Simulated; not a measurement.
The elements of this relaxed trial crystal are hidden behind letters.

```
lattice vectors (Å)
   3.9524    0.0000    0.0000
  -1.9762    3.4229    0.0000
   0.0000    0.0000    4.2530
fractional positions
X 0.0000 0.0000 0.5000
Z 0.3333 0.6667 0.2645
Z 0.3333 0.6667 0.7355
Z 0.6667 0.3333 0.7355
Z 0.6667 0.3333 0.2645
Z 0.0000 0.0000 0.0000
```

All numbers below come from an electronic-structure code, DFT PBE, scalar-relativistic, plane waves, PAW. Cutoff 420 eV, Γ-centred 12×12×10 mesh (6-atom cell), Gaussian smearing of 0.10 eV, no spin polarisation.

- Space group: P6/mmm (No. 191)
- Conventional cell: a = 3.952 Å, c = 4.253 Å
- Volume per atom: 9.59 Å³
- Density: 7.89 g/cm³
- Formation energy: −2.32 eV/atom
- Gap on the 12×12×10 mesh of the 6-atom cell: 0 eV (a metal)

Energies are uncorrected and count from the elements' standard states at the same level.

Q: X is a d-block element of period 6 and Z is a p-block element of period 2. Which elements are they?

A: X = Hf, Z = F, so the formula is HfF5. Density times volume gives a mean mass of 7.89 × 9.59/1.6605 = 45.6 u per atom, and this set has 45.6 u. Among the elements that the hints allow, noble gases aside, only these give it. Hf is surrounded by 2 F at 2.13 Å and 12 F at 2.49 Å; around F on a site of symmetry 3m lie 1 F at 2.00 Å, 4 F at 2.25–2.28 Å, 3 Hf at 2.49 Å and 3 F at 2.54 Å; F on a site of symmetry 6/mmm is surrounded by 2 Hf at 2.13 Å and 12 F at 2.54 Å.

Spin–orbit coupling, which can matter for Hf, is left out. An odd number of electrons in the primitive cell allows no gap without spin; a larger cell or a magnetic state could open one. A structure relaxed within its symmetry needn't be a true minimum. Another cell of HfF5 relaxed alike, in Cmmm, lies 0.54 eV/atom lower, so this cell isn't the stable form at this level.

Wall time of the runs with 6 atoms in the input, where recorded: PBE single point, 4.5 s; PBE cell relaxation (3 runs), 65 s to 9.5 min each. They ran on one thread of Intel Xeon Platinum 8259CL (Skylake/Cascade Lake). Launch command: `dft run input.yaml --threads 1 --pin off --max-ram 2560MiB --backend cpu --events-out ev --progress --plain --runs-dir out`. This isn't a like-for-like benchmark. The hosts were shared, and the program was a development build.
